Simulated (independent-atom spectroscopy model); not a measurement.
Model calculation of the refractive index n = 1 − δ + i β from Henke atomic scattering factors, independent atoms; the tables cover 30 eV to 30 keV.

The intended calculation: Li₅Mn₇O₁₂, density 4.351 g/cm³, photon energy 2984.3 eV.

**Question.** The run returned δ = 9.488e-02 and β = 5.331e-03. What was wrong with the input?

**Answer.** The density was typed in kg/m³, 1000 times too large, and δ and β scale with it. The sound input gives δ = 9.488e-05 and β = 5.331e-06. The typed input was:

```yaml
formula: Li5Mn7O12
density: 4351   # g/cm3
photon_energy: 2984.3   # eV
```
